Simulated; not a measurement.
hypothetical C (space group Pm-3n)

```
C
1.0
    3.81776     0.00000     0.00000
    0.00000     3.81776     0.00000
    0.00000     0.00000     3.81776
C
8
Direct
  0.25000   0.00000   0.50000
  0.75000   0.00000   0.50000
  0.00000   0.50000   0.25000
  0.00000   0.50000   0.75000
  0.50000   0.25000   0.00000
  0.50000   0.75000   0.00000
  0.00000   0.00000   0.00000
  0.50000   0.50000   0.50000
```

The slice is a {100} plane (indices of the conventional cell) through the point (0.500, 0.500, 0.500) (fractional), spanned by u = [100] and v = [010] in vectors of this cell: u (3.82 Å) and v (3.82 Å, at 90° to u). It covers one period; positions are fractions (u, v).

Calculation: PBEsol (plane waves to 420 eV, PAW, scalar-relativistic). k mesh 12×12×12. Near the nuclei the fields are pseudised (PAW); where an atom keeps semicore shells as valence, they peak there. C was placed on the given prototype; in this space group it isn't among the measured cells at hand, so it is a hypothetical phase, unless it forms under other conditions; the measured ambient cells at hand have space group No. 194 or 225 or 227. C was relaxed with its symmetry unable to fall.

Task: What is the ELF at the midpoint of the shortest C–C line in this plane (1.91 Å)?

Result: 0.62.

Task: What is the valence density on the shortest C–C line in this plane (1.91 Å), at its midpoint?

Result: 0.70 e/Å³.

Task: Sketch the valence electron density on this plane as a map.

Result: 
```
v \ u  0.00  0.08  0.17  0.25  0.33  0.42  0.50  0.58  0.67  0.75  0.83  0.92
-----  ----  ----  ----  ----  ----  ----  ----  ----  ----  ----  ----  ----
0.92    0.2   0.1  -0.1  -0.4  -0.5  -0.3  -0.3  -0.3  -0.5  -0.4  -0.1   0.1
0.83    0.0  -0.1  -0.3  -0.5  -0.6  -0.5  -0.5  -0.5  -0.6  -0.5  -0.3  -0.1
0.75   -0.4  -0.4  -0.4  -0.4  -0.5  -0.6  -0.6  -0.6  -0.5  -0.4  -0.4  -0.4
0.67   -0.4  -0.3  -0.1   0.0  -0.1  -0.3  -0.5  -0.3  -0.1   0.0  -0.1  -0.3
0.58   -0.2  -0.1   0.1   0.2   0.1  -0.1  -0.3  -0.1   0.1   0.2   0.1  -0.1
0.50   -0.2   0.0   0.2   0.1   0.2   0.0  -0.2   0.0   0.2   0.1   0.2   0.0
0.42   -0.2  -0.1   0.1   0.2   0.1  -0.1  -0.3  -0.1   0.1   0.2   0.1  -0.1
0.33   -0.4  -0.3  -0.1   0.0  -0.1  -0.3  -0.5  -0.3  -0.1   0.0  -0.1  -0.3
0.25   -0.4  -0.4  -0.4  -0.4  -0.5  -0.6  -0.6  -0.6  -0.5  -0.4  -0.4  -0.4
0.17    0.0  -0.1  -0.3  -0.5  -0.6  -0.5  -0.5  -0.5  -0.6  -0.5  -0.3  -0.1
0.08    0.2   0.1  -0.1  -0.4  -0.5  -0.3  -0.3  -0.3  -0.5  -0.4  -0.1   0.1
0.00    0.1   0.2   0.0  -0.4  -0.4  -0.2  -0.2  -0.2  -0.4  -0.4   0.0   0.2
```

Values: log₁₀ of the valence density in e/Å³. The scale is logarithmic, as a density can span decades between atoms and voids.
